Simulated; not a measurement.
Question: Each is relaxed and computed with PBEsol in a plane-wave PAW code. Which is the only metal?
A) TiC, CsCl type
B) SrTiO3, cubic perovskite
C) SiBCN, P3m1 (B on 1b, Si on 1c, C on 1b, N on 1c)
D) SnC, zinc blende

Answer: A, TiC, CsCl type. TiC: metal; SnC: gap 0.77 eV (direct); SiBCN: gap 2.40 eV (indirect); SrTiO3: gap 1.86 eV (indirect). Constructed cells (a structure type filled with these elements, in neither database checked): TiC, CsCl type. Typed or built starts, not in the databases checked: SnC, zinc blende; SiBCN, P3m1 (B on 1b, Si on 1c, C on 1b, N on 1c). Not the usual ambient phase: TiC, CsCl type. Unstable at this level: TiC, CsCl type; SrTiO3, cubic perovskite. All cells were relaxed under the symmetry of their starts (and spin orders); stability against distortions was not tested throughout. Rows with no word on spin ran without spin polarisation. Scalar-relativistic: spin–orbit coupling is off unless named, which matters more the heavier the elements.

Potentials: the earlier of the program's two PAW sets. The files were generated under PBE; for other functionals the program regenerates the frozen cores, and for LDA and PBEsol the local potential too.
